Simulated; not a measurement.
Starting cell, TiCdO3 (space group R-3):

```xyz
10
Lattice="2.5907 1.4957 4.8699 -2.5907 1.4957 4.8699 0.0000 -2.9915 4.8699" Properties=species:S:1:pos:R:3 pbc="T T T"
Ti     0.0000     0.0000    12.4246
Ti     0.0000     0.0000     2.1851
Cd     0.0000     0.0000     9.3025
Cd     0.0000     0.0000     5.3073
O      0.9423     1.7457     6.2171
O     -0.9423    -1.7457     8.3926
O     -1.9830    -0.0568     6.2171
O      1.9830     0.0568     8.3926
O      1.0407    -1.6889     6.2171
O     -1.0407     1.6889     8.3926
```

A phonon eigenvector at Γ is frozen into this cell: atom i moves by Q times the vector below, so Q is the largest atomic displacement, in Å. The cell is held. It is one choice among 2 degenerate patterns.

| atom | x | y | z |
|---|---|---|---|
| Ti1 | 0.143 | 0.263 | 0.000 |
| Ti2 | -0.143 | -0.263 | 0.000 |
| Cd3 | -0.027 | 0.011 | 0.000 |
| Cd4 | 0.027 | -0.011 | 0.000 |
| O5 | 0.067 | -0.153 | 0.061 |
| O6 | -0.067 | 0.153 | -0.061 |
| O7 | -0.616 | 0.404 | 0.604 |
| O8 | 0.616 | -0.404 | -0.604 |
| O9 | 0.208 | 0.717 | -0.665 |
| O10 | -0.208 | -0.717 | 0.665 |

The numbers are results of LDA (plane waves to 420 eV, PAW, scalar-relativistic), not measurements. k mesh 8×8×8 (Γ-centred), Fermi-Dirac smearing 0.05 eV. Energies are smeared free energies. Left out: 6 of 13 points, with atoms too close for the PAW data. TiCdO3 is run without spin polarisation. TiCdO3 was relaxed with its symmetry unable to fall. The zero of ΔE is the undisplaced structure.

```json
[
 {"Q (Å)": "-0.1400", "ΔE (meV/cell)": "1006"},
 {"Q (Å)": "-0.0933", "ΔE (meV/cell)": "432"},
 {"Q (Å)": "-0.0467", "ΔE (meV/cell)": "105"},
 {"Q (Å)": "0.0000", "ΔE (meV/cell)": "0"},
 {"Q (Å)": "0.0467", "ΔE (meV/cell)": "102"},
 {"Q (Å)": "0.0933", "ΔE (meV/cell)": "408"},
 {"Q (Å)": "0.1400", "ΔE (meV/cell)": "withheld"}
]
```

Q: Fit a polynomial form (powers 2, 3, 4) to the given rows and predict ΔE at Q = 0.1400.

A: Least squares on the 6 given rows: ΔE = (47400)·Q² + (-14680)·Q³ + (95430)·Q⁴, in meV/cell with Q in Å; root-mean-square residual 0.2 meV/cell. At 0.1400 the fit gives 925 meV/cell; the calculation gives 926 meV/cell, so the extrapolation is off by -1 (-0.1 %). The quadratic term alone would give 929 meV/cell.

(A displaced cell: forces are minus the slopes of the energy, force constants its curvatures, and phonons follow from these.)
